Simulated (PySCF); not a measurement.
A molecule has these computed properties:

- highest occupied level (M06-2X/def2-TZVPD, PySCF; gas phase, geometry PBE0-D3(BJ)/def2-TZVP) = -11.06 eV
- highest occupied level (PBE0/def2-TZVPD, PySCF; gas phase, geometry PBE0-D3(BJ)/def2-TZVP) = -9.72 eV
- dipole moment (PBE0/def2-TZVPD, PySCF; gas phase, geometry PBE0-D3(BJ)/def2-TZVP) = 2.18 D
- orbital gap (M06-2X/def2-TZVPD, PySCF; gas phase, geometry PBE0-D3(BJ)/def2-TZVP) = 11.35 eV
- mean static polarisability (M06-2X/def2-TZVPD, PySCF; gas phase, geometry PBE0-D3(BJ)/def2-TZVP) = 31.5 bohr³
- mean static polarisability (PBE0/def2-TZVPD, PySCF; gas phase, geometry PBE0-D3(BJ)/def2-TZVP) = 32.3 bohr³
- dipole moment (M06-2X/def2-TZVPD, PySCF; gas phase, geometry PBE0-D3(BJ)/def2-TZVP) = 2.25 D
- orbital gap (PBE0/def2-TZVPD, PySCF; gas phase, geometry PBE0-D3(BJ)/def2-TZVP) = 9.30 eV

Question: To which candidate do these values belong?
(A) H3FGe (SMILES [F][GeH3])
(B) HF3Si (SMILES F[SiH](F)F)
(C) FGe⁺, a cation of charge +1 (SMILES [F][Ge+])
(D) GeSe (SMILES [Ge]=[Se])

Answer: A, H3FGe (SMILES [F][GeH3]). The others differ: GeSe (SMILES [Ge]=[Se]) has mean static polarisability 62.0 bohr³ (M06-2X/def2-TZVPD, PySCF; gas phase, geometry B3LYP-D3(BJ)/def2-TZVP) and orbital gap 6.80 eV (M06-2X/def2-TZVPD, PySCF; gas phase, geometry B3LYP-D3(BJ)/def2-TZVP); the cation FGe⁺ (SMILES [F][Ge+]) has highest occupied level -17.80 eV (PBE0/def2-TZVPD, PySCF; gas phase, geometry PBE0-D3(BJ)/def2-TZVPD) and highest occupied level -18.89 eV (M06-2X/def2-TZVPD, PySCF; gas phase, geometry PBE0-D3(BJ)/def2-TZVPD); HF3Si (SMILES F[SiH](F)F) has dipole moment 1.61 D (M06-2X/def2-TZVPD, PySCF; gas phase, geometry B3LYP-D3(BJ)/def2-SVP) and mean static polarisability 24.0 bohr³ (M06-2X/def2-TZVPD, PySCF; gas phase, geometry B3LYP-D3(BJ)/def2-SVP).
